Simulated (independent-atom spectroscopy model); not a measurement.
## Data sheet for HfSn₂ from an independent-atom model

Density 10.352 g/cm³ (from a DFT-relaxed cell); formula mass 416 g/mol; mass fractions Hf 42.9 %, Sn 57.1 %.

**X-ray optical constants.** With n = 1 − δ + iβ, δ and β are computed by summing Henke factors over the formula unit; they are rough near edges. The attenuation length counts photoabsorption alone, and no critical angle is given where β exceeds 0.3 δ.

```
hν (eV)          δ          β  attenuation length (μm)  critical angle (°)
    267  7.937e-03  4.675e-03                   0.0790                   –
    340  5.361e-03  3.010e-03                   0.0964                   –
    914  1.402e-03  8.453e-04                    0.128                   –
   1740  4.185e-04  2.125e-04                    0.267                   –
 2293.2  2.857e-04  9.067e-05                    0.475                   –
 2984.3  1.768e-04  3.919e-05                    0.844                1.08
   3990  9.105e-05  2.354e-05                     1.05               0.773
 5414.7  5.763e-05  1.076e-05                     1.69               0.615
 6403.8  4.188e-05  5.949e-06                     2.59               0.524
17479.3  5.764e-06  3.127e-07                     18.0               0.195
```

The total electron density is 2.58 per Å³.

**Photoelectron survey.** Simulated without chemical shifts from Dirac-Slater cross sections, dipole angular factors and TPP-2M paths; analyser transmission is flat. The TPP-2M gap parameter is set to 0, which shortens the paths if the solid is an insulator. Listed are full shells bound by more than 14 eV, with kinetic energy above 150 eV and area above 1 % of the strongest (a doublet is listed only if both partners pass the cuts on binding and kinetic energy, and then whole if its stronger partner passes 1 %); Auger lines and the 2s levels of N, O and F are left out, and shallow levels are bands in real solids.

Conditions: photon energy 1486.7 eV, 54.7° between source and analyser.

Peaks as binding energy (eV) (assignment, relative intensity): 14.2 (Hf 4f7/2, 19.1), 15.9 (Hf 4f5/2, 15.1), 23.9 (Sn 4d5/2, 14.5), 24.9 (Sn 4d3/2, 10.1), 29.9 (Hf 5p3/2, 3.2), 38.0 (Hf 5p1/2, 1.5), 64.2 (Hf 5s, 1.5), 83.6 (Sn 4p, 23.5), 137.1 (Sn 4s, 6.8), 211.5 (Hf 4d5/2, 36.5), 220.0 (Hf 4d3/2, 25.1), 380.7 (Hf 4p3/2, 18.3), 438.2 (Hf 4p1/2, 7.4), 484.9 (Sn 3d5/2, 100.0), 493.2 (Sn 3d3/2, 68.7), 538.0 (Hf 4s, 6.0), 714.6 (Sn 3p3/2, 53.9), 756.5 (Sn 3p1/2, 25.3), 884.7 (Sn 3s, 16.0).

**Photon attenuation.** Computed as the mass-weighted sum of elemental attenuation coefficients from the Elam tables.

```csv
hν (keV),μ/ρ (cm²/g),half-value layer (mm),photo (%),coherent (%),incoherent (%)
6.58,347.8,0.00193,98.6,1.4,0.0
8.048,206.9,0.00324,98.0,2.0,0.0
15,81.98,0.00817,97.2,2.7,0.1
33.8,24.22,0.0276,96.5,3.1,0.4
57.3,5.894,0.114,92.5,5.6,1.8
59.54,5.324,0.126,92.1,5.9,2.0
100,2.739,0.244,91.3,4.8,3.9
140.5,1.154,0.580,84.9,6.2,8.9
150,0.9818,0.682,83.1,6.5,10.4
300,0.2246,2.98,54.2,7.9,37.9
```

**Core-loss edges.** Simulated for a thin specimen: atoms × partial cross section (first Born approximation, Dirac-Hartree-Slater continuum), single scattering, no white lines or giant resonances. Listed are K, p, d and f edges from 35 to 3200 eV; where a pair is split by more than 0.35 of the window only the lower edge is given, and overlap of windows is ignored.

Conditions: 80 keV beam, collection semi-angle 50 mrad, window 50 eV.

| edge (eV) | assignment | relative intensity | cross section (b) |
| --- | --- | --- | --- |
| 38 | Hf O2 | 100.0 | 113000 |
| 84 | Sn N2,3 | 85.9 | 48700 |
| 212 | Hf N4,5 | 8.5 | 9590 |
| 381 | Hf N3 | 1.5 | 1660 |
| 485 | Sn M4,5 | 16.6 | 9410 |
| 715 | Sn M3 | 1.6 | 926 |
| 1662 | Hf M5 | 0.27 | 312 |
| 2107 | Hf M3 | 0.072 | 81.1 |
